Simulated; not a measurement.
## Is this BaY₂Si₂ stable against decomposition?

These are results of an electronic-structure code, DFT PBE, scalar-relativistic, plane waves, PAW, not measurements. Settings: cutoff 420 eV, Γ-centred meshes spaced at most about 0.3 Å⁻¹, and about 0.25 Å⁻¹ or finer for metals (2π included), Gaussian smearing. No spin polarisation.

Formation energies are uncorrected and refer to the elements' standard structures at the same level.

Temperature and zero-point effects are left out.

The competitors are the elements and 12 reference phases of this chemical system (from databases or known types, among them Ba2Si, Ba3Si4, Ba3Y, Ba5Si3, BaSi, BaSi2, BaSi6, Y3Si), relaxed at the same level; some compounds that the Crystallography Open Database lists (Ba3Si23, Ba4Si23, BaSi23) aren't among them, so the margin is a lower bound.

The candidate was reached from: CeFe2P2 type (I4/mmm).

```cif
data_structure
_symmetry_space_group_name_H-M 'I4/mmm'
_symmetry_Int_Tables_number 139
_cell_length_a 5.3248
_cell_length_b 5.3248
_cell_length_c 11.4473
_cell_angle_alpha 90.000
_cell_angle_beta 90.000
_cell_angle_gamma 90.000
_cell_volume 324.57
loop_
_atom_site_label
_atom_site_type_symbol
_atom_site_symmetry_multiplicity
_atom_site_Wyckoff_symbol
_atom_site_fract_x
_atom_site_fract_y
_atom_site_fract_z
_atom_site_occupancy
Ba1 Ba 2 a 0.00000 0.00000 0.00000 1
Y1 Y 4 e 0.50000 0.50000 0.17263 1
Si1 Si 4 d 0.00000 0.50000 0.25000 1
```

Question: Where does it stand against these competitors?

Answer: Not stable. Its formation energy is -0.297 eV/atom. The lowest competing mixture at this composition is this:

```csv
phase,space group,source,share of atoms,ΔE_f (eV/atom)
Ba,-,element,0.2000,-0.0014
YSi,Cmcm (No. 63),Materials Project,0.8000,-0.861
```

The lowest database cell of Ba (-0.0014) lies slightly below the reference, hence the non-zero entry.

The mixture lies at -0.689 eV/atom, and the candidate lies at least 0.39 eV/atom above it. The candidate matches no cell in the subsets of the Crystallography Open Database and the Materials Project at hand. A phase this far over the hull is unlikely to be made.
